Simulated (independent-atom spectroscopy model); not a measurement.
**Ion backscattering of CsTlF₃**

Material: CsTlF₃, density 5.995 g/cm³ (from a DFT-relaxed cell). Simulated ion backscattering from a thin film (Rutherford cross sections with L'Ecuyer screening, mean atomic weights, no energy loss or resonances); ideal resolution, and atoms about as light as the ion give no peak.

Conditions: 0.2 MeV ¹H ions, scattering angle 160°.

```
energy (keV)  assignment  relative intensity  kinematic factor  cross section (b/sr)
       162.8           F                 4.0            0.8139                  2.76
       194.2          Cs                47.9            0.9710                  98.8
       196.2          Tl               100.0            0.9811                   206
```

Problem. How do the shares of the listed intensity compare with the atomic fractions?

Solution. Tl: 65.8 % of the intensity, 20.0 % of the atoms; Cs: 31.5 % of the intensity, 20.0 % of the atoms; F: 2.6 % of the intensity, 60.0 % of the atoms. The Rutherford cross section grows roughly as Z².
